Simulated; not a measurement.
# Rb2InBiCl6: zone-centre modes

Level of theory: DFT PBE+D3(BJ), scalar-relativistic, plane waves, PAW. The runs took a 420 eV cutoff, a Γ-centred 4×4×4 mesh and Gaussian smearing (0.05 eV). Spin–orbit coupling is left out, which can shift energies with elements as heavy as these. No spin polarisation.

Zero of the scan (relaxed at this level; it needn't be the usual structure):

```
CELL_PARAMETERS angstrom
0.00000 5.61514 5.61514
5.61514 0.00000 5.61514
5.61514 5.61514 0.00000
ATOMIC_POSITIONS crystal
Rb 0.75000 0.75000 0.75000
Rb 0.25000 0.25000 0.25000
In 0.50000 0.50000 0.50000
Bi 0.00000 0.00000 0.00000
Cl 0.75853 0.24147 0.24147
Cl 0.24147 0.24147 0.75853
Cl 0.24147 0.75853 0.75853
Cl 0.24147 0.75853 0.24147
Cl 0.75853 0.24147 0.75853
Cl 0.75853 0.75853 0.24147
```

Harmonic modes by finite displacements of 0.02 Å, without the LO–TO term.

Task: At this geometry, is the structure stable against these modes?

Result: No: 9 modes are unstable, the strongest at 56i cm⁻¹.

Task: List the wavenumbers in cm⁻¹.

Result: 56i, 56i, 56i, 28i, 28i, 28i, 15i, 15i, 15i, 0, 0, 0, 27, 27, 27, 59, 59, 59, 94, 94, 94, 103, 103, 103, 163, 163, 163, 222, 222, 245.

Cost: 1 run of about 2.5 core-minutes, on Arm Neoverse V1 (shared hosts).